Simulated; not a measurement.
## TaN and its competing phases

The calculation used an electronic-structure code, DFT PBE, scalar-relativistic, plane waves, PAW. Settings: cutoff 420 eV, Γ-centred meshes spaced at most about 0.3 Å⁻¹, and about 0.25 Å⁻¹ or finer for metals (2π included), Gaussian smearing. No spin polarisation.

The zero of energy is the elements' standard structures at the same level (N₂ as a molecule); no fitted shifts are applied.

All energies are static (0 K, no zero-point motion). These runs have no spin–orbit coupling, which can matter for Ta.

The competitors are the elements and 7 reference phases of this chemical system (from databases or known types: Ta2N, Ta3N, Ta3N5, Ta4N3, Ta4N5, Ta5N6, TaN), relaxed at the same level; other known phases may be missing.

The candidate was reached from: random cell.

```
CELL_PARAMETERS angstrom
3.08378 0.00000 0.00000
-1.54189 2.67063 0.00000
0.00000 0.00000 6.17026
ATOMIC_POSITIONS crystal
Ta 0.33333 0.66667 0.19078
Ta 0.66667 0.33333 0.80922
N 0.00000 0.00000 0.61578
N 0.00000 0.00000 0.38422
```

Question: Is it stable, and against what?

Answer: Not the lowest form: another structure of the same formula lies lower. Its formation energy is -0.366 eV/atom. The lowest competing phase at this composition is this:

```csv
phase,space group,source,share of atoms,ΔE_f (eV/atom)
TaN,P-62m (No. 189),Materials Project,1.0000,-1.164
```

The candidate lies 0.80 eV/atom above this phase. The candidate matches no cell in the subsets of the Crystallography Open Database and the Materials Project at hand. A phase this far over the hull is unlikely to be made. It holds N–N pairs (shortest 1.43 Å).
